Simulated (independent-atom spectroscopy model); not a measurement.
Simulated ion backscattering from a thin film (Rutherford cross sections with L'Ecuyer screening, mean atomic weights, no energy loss or resonances); ideal resolution, and atoms about as light as the ion give no peak. Conditions: 1 MeV ⁴He ions, scattering angle 170°.

Task: Which composition gives this spectrum?

```
energy (keV)  relative intensity
         214                 1.6
         912               100.0
```

In this model the signal per atom, relative to the largest, is 0.00393 for the peak at 214, 1.00 for the peak at 912.

A. YbB₄
B. YbB₁₂
C. YbB₆
D. YbB₂

Result: A. Assignments: 214 B, 912 Yb. Intensity over signal per atom gives B 1.6/0.00393 ≈ 400, Yb 100.0/1.00 ≈ 100, in the ratio 4 : 1.
